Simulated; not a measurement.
Nb$_{3}$Sn in space group Fm-3m (No. 225; Sn on 4a, Nb on 4b, Nb on 8c) at seven volumes, DFT-PBEsol with PAW potentials, scaled uniformly. One row is withheld.

```json
[
 {"V (Å³/atom)": "16.597", "P (GPa)": "20.13"},
 {"V (Å³/atom)": "17.145", "P (GPa)": "12.34"},
 {"V (Å³/atom)": "17.692", "P (GPa)": "5.69"},
 {"V (Å³/atom)": "18.239", "P (GPa)": "0.00"},
 {"V (Å³/atom)": "18.786", "P (GPa)": "-4.87"},
 {"V (Å³/atom)": "19.333", "P (GPa)": "-9.02"},
 {"V (Å³/atom)": "19.880", "P (GPa)": "?"}
]
```

Question: Fit the shown pressures and predict the withheld one.

Answer: P = (3/2)B₀(x^(7/2) − x^(5/2))[1 + (3/4)(B′ − 4)(x − 1)] with x = (V₀/V)^(2/3). Least squares on the six rows gives V₀ = 18.239 Å³/atom, B₀ = 175 GPa, B′ = 4.18. At V = 19.880, x = 0.9442 and P = -12.60 GPa. The run itself gave -12.57 GPa.

The cell is a constructed one: a structure type filled with these elements; neither database checked (COD, Materials Project) lists it. It is not the phase usual at ambient conditions (space group No. 223). The cell was relaxed with PBEsol under the symmetry of its start. At this level the phase is mechanically unstable. No spin polarisation was allowed. Scalar-relativistic: spin–orbit coupling is off unless named, which matters more the heavier the elements.

Potentials: the earlier of the program's two PAW sets. The files were generated under PBE; for other functionals the program regenerates the frozen cores, and for LDA and PBEsol the local potential too.
